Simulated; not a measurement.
# Relaxing HfTi2S3

Method: DFT PBE, scalar-relativistic, plane waves, PAW. (420 eV cutoff, 12×12×12 k-mesh, Gaussian smearing of 0.10 eV, no spin polarisation)

What was changed: 2 of 3 Hf sites taken by Ti, cell and atoms relaxed.

Spin–orbit coupling is left out, which can shift energies with elements as heavy as these.

Command:

```bash
dft run input.yaml --threads 1 --pin off --max-ram 2560MiB --backend cpu --events-out ev --progress --plain --runs-dir out
```

Input:

```yaml
crystal:
  lattice:
    - [-1.6557050078, 2.8677651958, -3.2965457065]
    - [3.3114100155, 0.0, -3.2965457065]
    - [-1.6557050077, -2.8677651958, -3.2965457065]
  atoms:
    - { symbol: Ti, position: [0.0, 0.0, 0.0] }
    - { symbol: Ti, position: [0.6666666667, 0.6666666667, 0.6666666667] }
    - { symbol: Hf, position: [0.3333333333, 0.3333333333, 0.3333333333] }
    - { symbol: S, position: [0.5, 0.8333333333, 0.1666666667] }
    - { symbol: S, position: [0.1666666667, 0.5, 0.8333333333] }
    - { symbol: S, position: [0.8333333333, 0.1666666667, 0.5] }
basis:
  ecutwfc: 420
kpoints:
  mp_grid: { grid: [12, 12, 12] }
hamiltonian:
  xc: pbe
scf:
  occupations: { method: gaussian, width: 0.1 }
output:
  forces: true
  stress: true
  eigenvalues: true
relax:
  adjacent_minimum: "off"
  f_tol: 0.015
  max_steps: 60
  cell: { stress_tol: 0.15 }
```

F is the free energy. Steps run on the plane waves of an earlier cell, but the last one, and at times one on the way, on a freshly chosen basis, so a repeated geometry can differ a little in energy.

Steps:

```csv
step,F − F(1) (eV),largest force component (eV/Å),V (Å³/atom),P (GPa)
1,0.0000,0.411,15.653,1.48
2,-0.0114,0.202,15.869,-0.82
3,-0.0259,0.022,15.782,-0.04
4,-0.0260,0.008,15.785,-0.02
5,-0.0261,0.008,15.785,-0.02
```

Relaxed structure:

```xyz
6
Lattice="-1.6620 2.8786 -3.2994 3.3239 0.0000 -3.2994 -1.6620 -2.8786 -3.2994" Properties=species:S:1:pos:R:3 pbc="T T T"
Ti    0.0000    0.0000   -0.0145
Ti    0.0000    0.0000   -6.5843
Hf    0.0000    0.0000   -3.2994
S     1.6620    0.9960   -4.9491
S     0.0316   -1.9373   -4.9491
S    -1.6936    0.9413   -4.9491
```

The structure is trigonal, space group R32 (No. 155). Conventional cell: a = 5.757 Å, b = 5.757 Å, c = 9.898 Å, α = 90.00°, β = 90.00°, γ = 120.00°. Ti (site symmetry 3) is surrounded by 6 S at 2.51 to 2.54 Å. Hf (site symmetry 32) is surrounded by 6 S at 2.54 Å. Around S (site symmetry 2) lie 4 Ti at 2.51 to 2.54 Å and 2 Hf at 2.54 Å.

The run converged. The run took 5 min on 1 thread of Intel(R) Xeon(R) Platinum 8488C (Sapphire Rapids) (shared host), peak memory 0.86 GiB.